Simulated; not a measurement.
As₂Se₃ (P2_1/c) was relaxed and computed twice (plane waves, PAW), once with PBE and once with r²SCAN.

```
                                                                         run 1                                                                         run 2
--------  --------------------------------------------------------------------  ----------------------------------------------------------------------------
cell      a = 4.515 Å, b = 10.998 Å, c = 12.899 Å, α = γ = 90.00°, β = 110.20°  a = 4.509 Å, b = 10.387 Å, c = 12.826 Å, α = 90.00°, β = 110.09°, γ = 90.00°
gap (eV)                                                                  1.52                                                                          1.74
```

Problem. Which run used which functional?

Solution. Run 1 is PBE, run 2 is r²SCAN.

Relaxed far from the usual cell of the phase: As2Se3, P2_1/c (Pearson symbol mP20) with PBE. Standing as an ambient phase not checked: As2Se3, P2_1/c (Pearson symbol mP20). Weakly bound layers, chains or molecules computed without a dispersion correction, so cells and soft constants are ill determined: As2Se3, P2_1/c (Pearson symbol mP20) with PBE; As2Se3, P2_1/c (Pearson symbol mP20) with r²SCAN. All cells were relaxed under the symmetry of their starts (and spin orders); stability against distortions was not tested throughout. Scalar-relativistic: spin–orbit coupling is off unless named, which matters more the heavier the elements.

Potentials: the later of the program's two PAW sets.

The program is a plane-wave DFT code.
